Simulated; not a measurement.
# Polymorphs and borrowed structures of Cs2PdP2

Cs2PdP2 was placed in 5 structures, taken from a database of computed structures, borrowed from other compounds or built from prototypes, and relaxed with PBEsol and then r2SCAN+rVV10 in a plane-wave code, symmetry kept. Energies are static, from a final single point; gaps are the least over its mesh and special points. Computed values for non-magnetic cells; some structures come from databases, others from prototypes and may be hypothetical.

```
                        start   ends in  volume (Å³/atom)  energy, r2SCAN+rVV10 (meV/atom)  gap, r2SCAN+rVV10 (eV)     shaken (PBEsol)
       Bi2Te2S type (No. 166)      R-3m             30.06                              778                   metal          not tested
database cell Cmcm (10 atoms)      Cmcm             31.12                                0                    1.08  returns (20 atoms)
        Y2Co2I type (No. 194)  P6_3/mmc             30.64                              769                   metal       falls 216 meV
         Ba2I2O type (No. 72)      Ibam             40.29                              255                   metal        falls 11 meV
         Si2N2O type (No. 36)      Cmcm             31.85                              110                    0.20        falls 22 meV
```
Energies count from the lowest cell; the last column tells what a randomly displaced small cell does when relaxed without symmetry, which tests only the distortions that fit it.

Of the symmetric cells the lowest is the one started from database cell Cmcm (10 atoms), which ends in Cmcm (No. 63), 110 meV an atom below the next (Si2N2O type (No. 36)). Other structures, not tried here, could lie lower.

The falls are PBEsol's, in meV an atom on the shaken cell's own mesh; a cell that falls isn't a minimum, and its place in the table may change once it distorts.

The cells in order of energy (the first three):
- database cell Cmcm (10 atoms): Cmcm, 31.12 Å³ an atom. Cs has 2 Pd at 3.51 Å and 6 P at 3.61–3.66 Å; Cs has 6 P at 3.61–3.86 Å; P has 1 P at 2.17 Å and 2 Pd at 2.41 Å and 6 Cs at 3.61–3.86 Å; Pd has 4 P at 2.41 Å and 2 Cs at 3.51 Å.
- Si2N2O type (No. 36): Cmcm, 31.85 Å³ an atom. Around Cs lie 4 P at 3.50–3.58 Å; around P lie 1 P at 2.20 Å and 2 Pd at 2.39 Å and 4 Cs at 3.50–3.58 Å; around Pd lie 4 P at 2.39 Å.
- Ba2I2O type (No. 72): Ibam, 40.29 Å³ an atom. Cs has 3 P at 3.37–3.47 Å; P has 1 P at 2.15 Å and 2 Pd at 2.40 Å and 3 Cs at 3.37–3.47 Å; Pd has 4 P at 2.40 Å.

The lowest symmetric cell:
```xyz
10
Lattice="3.4093 -7.4167 0.0000 3.4093 7.4167 0.0000 0.0000 0.0000 6.1539" Properties=species:S:1:pos:R:3 pbc="T T T"
Cs    3.4093   -4.2592    4.6154
Cs    3.4093    4.2592    1.5385
Cs    3.4093    1.2658    4.6154
Cs    3.4093   -1.2658    1.5385
P     5.7354   -1.4981    4.6154
P     1.0832    1.4981    1.5385
P     1.0832   -1.4981    4.6154
P     5.7354    1.4981    1.5385
Pd    0.0000    0.0000    3.0769
Pd    0.0000    0.0000    0.0000
```

The runs are scalar-relativistic, without spin-orbit coupling.

Wall-clock times: r2SCAN+rVV10 single point (5 runs, 5 to 10 atoms), 46 s to 2.4 min each on 2 threads; PBEsol relaxation (9 runs, 5 to 20 atoms), 38 s to 8.2 min each on 2 threads, plus one NVIDIA H100 GPU for 4 of the runs; r2SCAN+rVV10 relaxation (5 runs, 5 to 10 atoms), 71 s to 11 min each on 2 threads. They ran on 2 threads of AMD EPYC 7R13 (Zen 3) or Arm Neoverse N1, plus one NVIDIA H100 GPU for 4 of the runs. Launch command of the longest: `dft run input.yaml --threads 2 --pin off --max-ram 20275MiB --backend cpu --events-out ev --progress --plain --runs-dir out`. This isn't a like-for-like benchmark. The hosts were shared, and the program was a development build.
